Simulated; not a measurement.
K2S (anti-fluorite, Fm-3m) under volume change, the unnamed program at the PBEsol level (PAW), scaled uniformly.

```tsv
V (Å³/atom)	E − E(relaxed) (meV/atom)	P (GPa)	gap on the k-mesh (eV)
29.938	19.9	2.34	2.59
30.925	___	___	___
31.912	2.0	0.66	2.43
32.899	0.0	0.01	2.35
33.886	1.7	-0.55	2.28
34.873	___	___	___
35.860	14.1	-1.42	2.15
```

**Question.** Complete the blanks.

**Answer.** 
- 34.873, E − E(relaxed) (meV/atom): 6.6
- 34.873, P (GPa): -1.02
- 34.873, gap on the k-mesh (eV): 2.21
- 30.925, E − E(relaxed) (meV/atom): 8.4
- 30.925, P (GPa): 1.43
- 30.925, gap on the k-mesh (eV): 2.51

**Question.** What does a third-order Birch–Murnaghan fit give for V₀, B₀ and B′?

**Answer.** V₀ = 32.91 Å³/atom, B₀ = 20.0 GPa, B′ = 4.4.

**Question.** How does the gap respond to pressure near equilibrium?

**Answer.** dE_g/d ln V ≈ -2.4 eV, so dE_g/dP = −(dE_g/d ln V)/B₀ ≈ 120 meV/GPa (for the gap sampled on this mesh).

The cell was relaxed with PBEsol under the symmetry of its start.

Potentials: the later of the program's two PAW sets.
